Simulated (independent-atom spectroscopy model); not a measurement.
Te₇RuI₆: electron backscattering and penetration

Material: Te₇RuI₆, density 5.391 g/cm³ (from a DFT-relaxed cell). Monte Carlo simulation with 6000 electron tracks, free-atom Dirac elastic cross sections and the Joy-Luo stopping power; no straggling, secondaries or channelling.

Beam tilt 0° from the normal.

| beam (keV) | backscatter coefficient | mean exit energy / beam energy | depth holding 99 % of tracks (nm) | median deposition depth (nm) | radius holding 90 % of exits (nm) |
| --- | --- | --- | --- | --- | --- |
| 3 | 0.40 | 0.72 | 110 | 30 | 50 |
| 5 | 0.40 | 0.73 | 220 | 63 | 110 |
| 50 | 0.41 | 0.75 | 8100 | 2400 | 4300 |

Run: 1.4 s of CPU time on 1 thread of Intel(R) Xeon(R) Processor @ 2.60GHz (shared host), peak memory 0.87 GiB.
